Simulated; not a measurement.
AgI:
```xyz
2
Lattice="0.0000 3.2883 3.2883 3.2883 0.0000 3.2883 3.2883 3.2883 0.0000" Properties=species:S:1:pos:R:3 pbc="T T T"
Ag     4.9324     4.9324     4.9324
I      0.0000     0.0000     0.0000
```

This is the r²SCAN-relaxed structure. Tensor components refer to the Cartesian frame of this cell.

Q: All from DFT-r²SCAN with PAW potentials, unless another level is named. Predict the piezoelectric stress constants (proper, relaxed ions, C/m²).

A: e14 = e25 = e36 = 0.19.

Q: And the zero-point energy?

A: 13.7 meV/atom.

Q: And the Hill bulk and shear moduli?

A: 29.1 and 5.0 GPa.

Q: And the highest zone-centre frequency (without LO–TO term)?

A: 96 cm⁻¹.

Space group F-43m (zinc blende). The cell was relaxed with r²SCAN under the symmetry of its start; phonons on a q-mesh show no instability. No spin polarisation was allowed. Spin–orbit coupling is left out wherever it is not named.

Potentials: the later of the program's two PAW sets.
